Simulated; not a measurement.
In plane-wave PAW LDA, SiO2 in the orthorhombic phase (C222_1; Si on 8c, O on 8c, O on 4b, O on 4a) relaxes to a = 4.899 Å, b = 8.803 Å, c = 8.135 Å. Si has 4 nearest neighbours from 1.60 Å (tetrahedral); O on 8c has 2 nearest neighbours from 1.61 Å (bent); O on 4b has 2 nearest neighbours from 1.60 Å (linear); O on 4a has 2 nearest neighbours from 1.61 Å (bent). Against the elements it lies at -2.92 eV/atom, with no fitted shifts.

It is gapped at this level: 5.55 eV (direct). The valence maximum lies at Γ and the conduction minimum at Γ. The electron mass is 0.55 mₑ (isotropic).

The bulk modulus is 15.7 GPa. Born charges are Si +3.35, O -1.72 to -1.66 e. The phonon dispersion is unstable, down to 27i cm⁻¹. Without the LO–TO term the highest mode at Γ lies at 1255 cm⁻¹.

The first step of the workflow began from a Materials Project structure, measured or hypothetical; the Crystallography Open Database files this formula in space group No. 20, but the cells were not matched. It is not the phase usual at ambient conditions (space group No. 92, 152, 154). The cell was relaxed with LDA under the symmetry of its start; phonons on a q-mesh show weakly imaginary modes. The references are the lowest solids computed at this level, not always the standard phases (solids in place of the gases).

Potentials: the later of the program's two PAW sets.
